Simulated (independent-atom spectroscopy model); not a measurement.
Calculated: angle-resolved photoelectron peak ratio of a uniform film on a substrate, with effective attenuation lengths from TPP-2M inelastic mean free paths (nominal band gaps) corrected for elastic scattering by the single-scattering albedo, Dirac-Hartree-Slater cross sections, magic-angle geometry in the dipole approximation. Angles are from the surface normal. Film Cr (6.73 g/cm³) on InP (4.81 g/cm³), photon energy 1486.7 eV, peaks Cr 2p3/2 (film) and In 3d5/2 (substrate).

Attenuation lengths: 1.31 nm for the film peak in the film, 1.47 nm for the substrate peak in the film and 1.98 nm in the substrate.

Question: The model is R = R∞·[1 − exp(−d/(L_f cos θ))]/exp(−d/(L_s cos θ)), with L_f and L_s the lengths of the film and substrate peaks in the film, and R∞ = 1.505 the ratio of the two bulk signals. How thick is the film?

```csv
emission angle (°),film/substrate ratio
0,0.449
10,0.456
20,0.481
30,0.527
40,0.606
45,0.665
50,0.743
55,0.851
```

Answer: d = 0.35 nm. At normal emission 1 − exp(−d/L_f) = 0.235 and exp(−d/L_s) = 0.788, which gives R ≈ 0.449.
